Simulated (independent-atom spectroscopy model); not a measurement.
Core-loss edges of Zn₈B₃H₃O₁₄

Material: Zn₈B₃H₃O₁₄, density 3.71 g/cm³ (from a DFT-relaxed cell). Calculated core-loss signals from Born partial cross sections, each subshell integrated from its own tabulated edge; fine structure, white lines and giant resonances are missing. Listed are K, p, d and f edges from 35 to 3200 eV; where a pair is split by more than 0.35 of the window only the lower edge is given, and overlap of windows is ignored.

Conditions: 100 keV beam, collection semi-angle 10 mrad, window 200 eV.

```tsv
edge (eV)	assignment	relative intensity	cross section (b)
89	Zn M2,3	100.0	30700
188	B K	19.6	16000
532	O K	12.1	2120
1022	Zn L2,3	4.5	1380
```

No peak is listed for H: its lines are not excited, lie outside the range or fall under the cut.
